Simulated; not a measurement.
Rb2TlInCl6:
```
Rb2TlInCl6
1.0
    0.00000     5.35046     5.35046
    5.35046     0.00000     5.35046
    5.35046     5.35046     0.00000
Rb Tl In Cl
2 1 1 6
Direct
  0.75000   0.75000   0.75000
  0.25000   0.25000   0.25000
  0.50000   0.50000   0.50000
  0.00000   0.00000   0.00000
  0.76797   0.23203   0.23203
  0.23203   0.76797   0.76797
  0.23203   0.76797   0.23203
  0.76797   0.23203   0.76797
  0.23203   0.23203   0.76797
  0.76797   0.76797   0.23203
```

x, y and z are the axes in which the lattice vectors are written.

### Question
Give the high-frequency dielectric tensor and the Born effective charge tensors of the independent atoms from DFPT, plane-wave PAW LDA.

### Answer

ε∞:
```
3.68  0.00  0.00
0.00  3.68  0.00
0.00  0.00  3.68
```
Z* of atom 1 (Rb), rows: field, columns: displacement, in e:
```
1.31  0.00  0.00
0.00  1.31  0.00
0.00  0.00  1.31
```
Z* of atom 3 (Tl), rows: field, columns: displacement, in e:
```
1.92  0.00  0.00
0.00  1.92  0.00
0.00  0.00  1.92
```
Z* of atom 4 (In), rows: field, columns: displacement, in e:
```
3.88  0.00  0.00
0.00  3.88  0.00
0.00  0.00  3.88
```
Z* of atom 5 (Cl), rows: field, columns: displacement, in e:
```
-2.42   0.00   0.00
 0.00  -0.89   0.00
 0.00   0.00  -0.89
```

Space group Fm-3m. The workflow started from a Materials Project entry (that database holds measured and hypothetical structures alike); the Crystallography Open Database copy checked does not list it. Whether it is the stable phase at ambient conditions was not checked. The cell was relaxed with LDA under the symmetry of its start. At this level the phase is dynamically unstable (imaginary phonons). Scalar-relativistic: spin–orbit coupling is off unless named, which matters more the heavier the elements.

Potentials: the later of the program's two PAW sets.
